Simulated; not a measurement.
ZrS$_{3}$ (P2_1/m), relaxed with PBE (plane waves, PAW): a = 5.194 Å, b = 3.650 Å, c = 9.893 Å, α = γ = 90.00°, β = 95.45°.

* **gap (eV)**: 1.14
* **ΔH_f (eV/atom)**: -1.24

**Question.** The same phase is relaxed and computed with r²SCAN in the same code. What are the cell and these values now?

**Answer.** a = 5.185 Å, b = 3.650 Å, c = 9.248 Å, α = γ = 90.00°, β = 97.43°.

- gap (eV): 1.49
- ΔH_f (eV/atom): -1.42

Standing as an ambient phase not checked: ZrS3, P2_1/m (Zr on 2e, S on 2e, S on 2e, S on 2e). Weakly bound layers, chains or molecules computed without a dispersion correction, so cells and soft constants are ill determined: ZrS3, P2_1/m (Zr on 2e, S on 2e, S on 2e, S on 2e) with PBE; ZrS3, P2_1/m (Zr on 2e, S on 2e, S on 2e, S on 2e) with r²SCAN. All cells were relaxed under the symmetry of their starts (and spin orders); stability against distortions was not tested throughout. Rows with no word on spin ran without spin polarisation. Spin–orbit coupling is left out wherever it is not named.

Potentials: the later of the program's two PAW sets.

The program is a plane-wave DFT code.

Formation energies count from the lowest solids of the elements computed at the same level, not from gases.
